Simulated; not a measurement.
**Computed properties of ZnCl2**

ZnCl₂:
```
CELL_PARAMETERS angstrom
     -2.79673     2.79673     4.97447
      2.79673    -2.79673     4.97447
      2.79673     2.79673    -4.97447
ATOMIC_POSITIONS crystal
  Zn 0.75000 0.25000 0.50000
  Zn 0.00000 0.00000 0.00000
  Cl 0.10340 0.12500 0.47840
  Cl 0.87500 0.35340 0.97840
  Cl 0.64660 0.62500 0.52160
  Cl 0.37500 0.89660 0.02160
```

Space group I-42d (No. 122); conventional cell a = b = 5.5935 Å, c = 9.9489 Å, α = β = γ = 90.00°.

Method: DFT-PBEsol with PAW potentials. Geometry: relaxed at this level of theory. Other levels are named where they apply.

**Cell and energy**

- Volume per atom: 25.94 Å³
- Density: 2.91 g/cm³
- Formation energy from the elements (no fitted shifts): -1.12 eV/atom

**Electronic structure**

- Band gap: 4.06 eV (direct)
- Valence-band maximum: at Γ
- Conduction-band minimum: at Γ
- Electron effective mass: 0.44 mₑ (isotropic)
- Hole effective mass: 0.68, 1.7, 1.7 mₑ (principal values)

**Mechanics**

Bulk modulus (Birch–Murnaghan fit): 6.5 GPa
Pressure derivative B′: 7.2

**Dielectric response**

Electronic dielectric constant ε∞ (DFPT): 2.95 (xx = yy), 3.06 (zz)
Born charges (a third of the trace): Zn +1.94, Cl -0.97 e

**Charges**

* **Bader charges**: Zn +1.08, Cl -0.54 e

Its axis ratio c/a = 1.78 departs by over 6 % from that of the usual cell of this phase: another minimum, or an error of the functional. The PBEsol relaxation kept the symmetry of its start; its stability against distortions is not shown here. The references are the lowest solids computed at this level, not always the standard phases (solids in place of the gases).

Potentials: the later of the program's two PAW sets.
